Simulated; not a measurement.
**CmAs: single point, HSE06-type hybrid with an exact-exchange fraction of 0.3, ferromagnetic start (computed with an electronic-structure code, plane waves, PAW)**

Space group Fm-3m (No. 225). a = 5.901 Å, b = 5.901 Å, c = 5.901 Å, α = 90.00°, β = 90.00°, γ = 90.00°
```tsv
atom	site	symmetry	x	y	z
Cm	4b	m-3m	0.5000	0.0000	0.0000
As	4a	m-3m	0.0000	0.0000	0.0000
```

Command:

```bash
dft run input.yaml --threads 4 --pin off --max-ram 6144MiB --backend cpu --events-out ev --progress --plain --runs-dir out
```

input.yaml:

```yaml
crystal:
  lattice:
    - [0.0, 2.9504988144, 2.9504988144]
    - [2.9504988144, 0.0, 2.9504988144]
    - [2.9504988144, 2.9504988144, 0.0]
  atoms:
    - { symbol: Cm, position: [0.5, 0.5, 0.5], spin: 7.5 }
    - { symbol: As, position: [0.0, 0.0, 0.0] }
basis:
  ecutwfc: 420
  ecutrho_ratio: 4
kpoints:
  mp_grid: { grid: [6, 6, 6] }
hamiltonian:
  xc: { preset: hse06, exx: { coeff: 0.3, omega: 0.20787 } }
scf:
  occupations: { method: gaussian, width: 0.05 }
  n_extra_bands: 13
output:
  forces: true
  stress: true
  eigenvalues: true
  populations: true
  hubbard: { sites: [{ species: Cm, l: f }] }
  dos: { projected: true, de: 0.02 }
magnetization:
  spin_polarized: true
checkpoint:
  read: start.run
  write: ck
  compress: false
  write_wavefunctions: false
  write_every: 100000
```

start.run holds the converged state of an earlier run of the same cell (PBE +U (Cm: 4.0 eV), ferromagnetic start, 6×6×6 mesh).

Output (shortened):

```
Warning: checkpoint.read: hamiltonian.xc differs: saved pbe, current {"exchange":"pbe","correlation":"pbe","exx":{"coeff":0.3,"omega":0.20787}}; the SCF iterates under this deck's functional from the saved state
Cm: projections on atomic orbitals take those of the free atom [Xe 4f14 5d10] 5f7 6s2 6p6 6d1 7s2, of charge +0.00 (hamiltonian.pseudopotentials.projection_atoms); the dataset's partial waves leave at most 1.5e-4 of an orbital's norm unspanned inside its sphere
scf.n_extra_bands = 13 over 17 filled bands (N_el = 33.0): the run solves 30 bands
Engine: dft, x86_64-unknown-linux-gnu
Crystal: 2 atoms, lattice volume = 51.371 Å³
Basis set: ecut = 420 eV, 965 PW (Γ), exchange–correlation on 60×60×60 points (8 copies of the dense FFT grid, shifted against one another)
Symmetry: 48 space group operations
[…]
Magnetization: 7.0000 μB (20.0000 up, 13.0000 down)
Absolute magnetization: 7.3044 μB (∫|ρ↑−ρ↓|, with the PAW one-centre terms)
Spin contamination: 0.0579 ħ² per cell (⟨S²⟩ above its minimum at these occupations)
Per-site moments (μB) at R_I (Å): [(6.853080050124645, 1.21708076094), (-0.1440874530758593, 1.21708076094)]
Free energy (F): -21052.399239 eV
Frozen-core exchange: fock
Harris-Foulkes:  -21052.399239 eV  (|F-HF|=3.64e-12)
Internal energy: -21052.398455 eV  (E = F + TS)
E sigma→0 (E₀):  -21052.398847 eV
Entropy (-TS):   -0.000784 eV (-0.392 meV/atom)
Fermi energy:    12.761272 eV
--- Forces (eV/Å), atoms counted from 1 ---
  atom   1  Cm     0.00000000    -0.00000000     0.00000000
  atom   2  As     0.00000000     0.00000000     0.00000000
--- Stress (GPa, compression-positive) ---
        1.656638      -0.000000       0.000000
       -0.000000       1.656638      -0.000000
       -0.000000       0.000000       1.656638
  P = ⅓ Tr σ = 1.6566 GPa (16.566 kbar)
--- Löwdin populations: 2 sites ---
  site symbol       q [e]    m [muB]
     0     Cm     17.5994     7.2203
     1     As     15.3640    -0.2281
  spilling = 0.001109 (of n_electrons = 33.000000)
--- Occupation matrices: 1 shell (Löwdin-built; ε = 2.00e-2, provisional) ---
  Cm0 f_5F: site group Oh (m-3m)
  Cm0 f_5F up     Tr n = 6.9807  λ = 0.996 0.996 0.996 0.998 0.998 0.998 0.999  [7× z3 0.14 (T1u 0.43) T1u(0.43)]
  Cm0 f_5F dn     Tr n = 0.0872  λ = 0.001 0.008 0.008 0.008 0.021 0.021 0.021  [7× z3 0.14 (T1u 0.43) T1u(0.43)]
  Tr n, λ and their labels are of the run-group-symmetrised matrices; stabiliser: 48 of 96 elements of G0×{1,Θ} (closed), max defect 4.0e-15 at τ = 4.2e-3
```

In short: gap on the mesh zero (metallic on this mesh); pressure 1.7 GPa; largest spin moment of an atom 6.85 μB, counted in the atom's sphere (Löwdin populations divide the density otherwise).

Time: 46 s on 4 threads of Intel(R) Xeon(R) Platinum 8375C CPU @ 2.90GHz (Ice Lake), on a shared host, peak memory 2 GiB, from a saved state.

Caveats: a lower electronic state may exist; exact exchange suits metals badly: it inflates moments and thins the states at the Fermi level; filled bands differ between k-points; not tested for a lower state; only parallel moments were run, and the real order may differ; spin–orbit coupling is left out; state of the open shells carried from another run; stress loosely converged; the cell was built from a structure type's sites at the measured volume; the mesh of this hybrid run is coarse for a metal.
